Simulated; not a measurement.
WO₃:
```cif
data_O6W2
_chemical_formula_sum 'W2 O6'
_space_group_name_H-M_alt 'P4/nmm :1'
_space_group_IT_number 129
_space_group_name_Hall 'P 4ab 2ab -1ab'
_cell_length_a 5.31456
_cell_length_b 5.31456
_cell_length_c 3.93479
_cell_angle_alpha 90.000
_cell_angle_beta 90.000
_cell_angle_gamma 90.000
loop_
_space_group_symop_operation_xyz
  'x, y, z'
  '-y+1/2, x+1/2, z'
  '-x, -y, z'
  'y+1/2, -x+1/2, z'
  'x+1/2, -y+1/2, -z'
  '-y, -x, -z'
  '-x+1/2, y+1/2, -z'
  'y, x, -z'
  '-x+1/2, -y+1/2, -z'
  'y, -x, -z'
  'x+1/2, y+1/2, -z'
  '-y, x, -z'
  '-x, y, z'
  'y+1/2, x+1/2, z'
  'x, -y, z'
  '-y+1/2, -x+1/2, z'
loop_
_atom_site_label
_atom_site_type_symbol
_atom_site_symmetry_multiplicity
_atom_site_Wyckoff_symbol
_atom_site_fract_x
_atom_site_fract_y
_atom_site_fract_z
_atom_site_occupancy
W1 W 2 c 0.00000 0.50000 0.06477 1
O1 O 2 c 0.50000 0.00000 0.48959 1
O2 O 4 d 0.25000 0.25000 0.00000 1
```

Relaxed with PBEsol.

**Question.** Decompose the optical modes at the zone centre into irreducible representations, and say which are infrared and Raman allowed.

**Answer.** Point group 4/mmm: Γ_opt = 2A1g + A1u + 3A2u + 2B1u + B2u + 2Eg + 4Eu. Infrared: A2u, Eu. Raman: A1g, Eg.

**Question.** Assign frequencies (DFPT, PBEsol in a plane-wave PAW code; without the LO–TO term).

**Answer.** Eu 172i, A1u 42i, A1g 138, Eu 242, Eg 243, B1u 245, Eu 308, A2u 326, Eg 360, B2u 452, B1u 467, Eu 589, A1g 789, A2u 790, A2u 1034 cm⁻¹.

Subscripts of B labels follow the axes of the standard setting.

The first step of the workflow began from a Materials Project structure, measured or hypothetical; the Crystallography Open Database files this formula in space group No. 129, but the cells were not matched. Whether it is the stable phase at ambient conditions was not checked. The PBEsol relaxation kept the symmetry of its start. At this level the phase is dynamically unstable (imaginary phonons). The run is not spin-polarised. No Hubbard U is applied. Spin–orbit coupling is left out wherever it is not named.

Potentials: the earlier of the program's two PAW sets. The files were generated under PBE; for other functionals the program regenerates the frozen cores, and for LDA and PBEsol the local potential too.
